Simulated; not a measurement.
## Profile along the Mg–Tl line in MgTl (CsCl type)

MgTl (CsCl type), conventional cell a = 3.6926 Å, b = 3.6926 Å, c = 3.6926 Å, α = 90.00°, β = 90.00°, γ = 90.00°. The calculation uses the primitive cell of 2 atoms, to which meshes and values per cell refer.

Fields along a shortest Mg–Tl line of a {110} plane (3.20 Å), from Mg to Tl, interpolated on the slice's grid (step about 0.2 Å). Computed with PBE (plane waves to 420 eV, PAW, scalar-relativistic). k mesh 13×13×13. Inside the PAW spheres the values are not all-electron values, and peaks at nuclei hang on which shells count as valence. MgTl was relaxed with its symmetry unable to fall. Spin-orbit coupling is left out, though Tl is heavy.

```json
[
 {"distance from Mg (Å)": "0.00", "valence electron density (e/Å³)": "28.87", "electron localisation function": "x"},
 {"distance from Mg (Å)": "0.32", "valence electron density (e/Å³)": "14.85", "electron localisation function": "x"},
 {"distance from Mg (Å)": "0.64", "valence electron density (e/Å³)": "1.08", "electron localisation function": "0.31"},
 {"distance from Mg (Å)": "0.96", "valence electron density (e/Å³)": "0.12", "electron localisation function": "0.04"},
 {"distance from Mg (Å)": "1.28", "valence electron density (e/Å³)": "0.10", "electron localisation function": "0.29"},
 {"distance from Mg (Å)": "1.60", "valence electron density (e/Å³)": "0.13", "electron localisation function": "0.36"},
 {"distance from Mg (Å)": "1.92", "valence electron density (e/Å³)": "0.26", "electron localisation function": "0.35"},
 {"distance from Mg (Å)": "2.24", "valence electron density (e/Å³)": "0.81", "electron localisation function": "0.40"},
 {"distance from Mg (Å)": "2.56", "valence electron density (e/Å³)": "2.62", "electron localisation function": "0.26"},
 {"distance from Mg (Å)": "2.88", "valence electron density (e/Å³)": "6.25", "electron localisation function": "x"},
 {"distance from Mg (Å)": "3.20", "valence electron density (e/Å³)": "9.10", "electron localisation function": "x"}
]
```

x: too close to a nucleus for the ELF to mean much.

Density on the Mg–Tl line (3.20 Å) at its density minimum, 1.2 Å from Mg: 0.10 e/Å³. ELF at that point: 0.2.
